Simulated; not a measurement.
Computed with an electronic-structure code (plane waves, PAW, 420 eV cutoff): PBEsol, scalar-relativistic, no spin polarisation, 12×12×12 k-mesh, Gaussian smearing of 0.05 eV. The datasets are the program's generated set soft_2.

A crystal of composition XCl2, relaxed at this level of theory, gives this pattern between 10° and 80°.

Cu Kα1 powder pattern (kinematic, no thermal factors).
```csv
2θ (°),relative intensity
15.30,96
26.67,72
30.88,10
34.64,100
36.39,47
39.69,39
47.08,9
47.08,33
48.45,13
52.41,16
54.93,16
59.76,18
60.92,16
62.07,6
62.08,7
64.34,4
64.36,33
73.08,10
73.08,19
76.23,10
77.30,5
79.35,6
79.37,6
```

Q: Which lattice and cell does the pattern come from?

A: Tetragonal, space group I4/mmm (No. 139), a = 3.489 Å, b = 3.489 Å, c = 11.573 Å, α = 90.00°, β = 90.00°, γ = 90.00°. The line positions fix the lattice at most, not the space group, and lines under 1 % of the strongest aren't listed; this is the group of the computed cell.

A compound XCl2 has these computed properties.

```yaml
Band_gap: zero (metallic)
Density_of_states_at_the_Fermi_level: 0.81 states/(eV·atom)
f_electrons_orthogonalised_atomic_orbitals: X 0.65
Formation_energy_from_the_elements_0_K_uncorrected: -1.67 eV/atom
```

Sites: X on 2a, Cl on 4e.

Q: Which element is X?
A. Th
B. Ac
C. Pa
D. Ra

A: A. X is Th, so the compound is ThCl2.

The structure was built from a prototype; whether the compound forms in it isn't claimed.

Scalar-relativistic only: spin–orbit splittings of the heavy atoms' levels are missing. The structure is layered, and this functional has no dispersion term, so the layers' spacing is poorly fixed, often too long, and so is what hangs on it. Compounds of this kind are often insulators, so the metal found may come from the functional, which lacks a U or exact exchange, or from the structure.

Wall times with 3 atoms in the input, where recorded: PBEsol fixed-volume relaxation (4 runs), 11 to 15 s each; PBEsol single point, 14 s. They ran on 4 threads of Arm Neoverse V2. Launch command: `dft run input.yaml --threads 4 --pin off --max-ram 4096MiB --backend cpu --events-out ev --progress --plain --runs-dir out`. Each time covers all that its run computed. The hosts were shared, and the program was a development build.
